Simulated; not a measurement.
CdTe:
```
CdTe
1.0
    4.52331     0.00000     0.00000
   -2.26166     3.91730     0.00000
    0.00000     0.00000    10.26369
Cd Te
3 3
Direct
  0.50040   0.00000   0.66667
  0.00000   0.50040   0.33333
  0.49960   0.49960   0.00000
  0.50026   0.00000   0.16667
  0.00000   0.50026   0.83333
  0.49974   0.49974   0.50000
```

This is the PBEsol-relaxed structure.

All from PBEsol (plane waves, PAW), unless another level is named. Predict the hole effective mass.

0.26, 0.26, 0.48 mₑ (principal values).

And the electron effective mass?

0.014, 0.051, 0.051 mₑ (principal values).

Next, the band gap?

0.09 eV (indirect).

Next, the gap with spin–orbit coupling?

none (metallic).

Space group P6_222. The start of the workflow was typed in or built on a structure type; neither database checked (COD, Materials Project) lists it. It is not the phase usual at ambient conditions (space group No. 216). The cell was relaxed with PBEsol under the symmetry of its start; of distortions, only those at the zone centre were tested. Scalar-relativistic: spin–orbit coupling is off unless named, which matters more the heavier the elements.

Potentials: the earlier of the program's two PAW sets. The files were generated under PBE; for other functionals the program regenerates the frozen cores, and for LDA and PBEsol the local potential too.
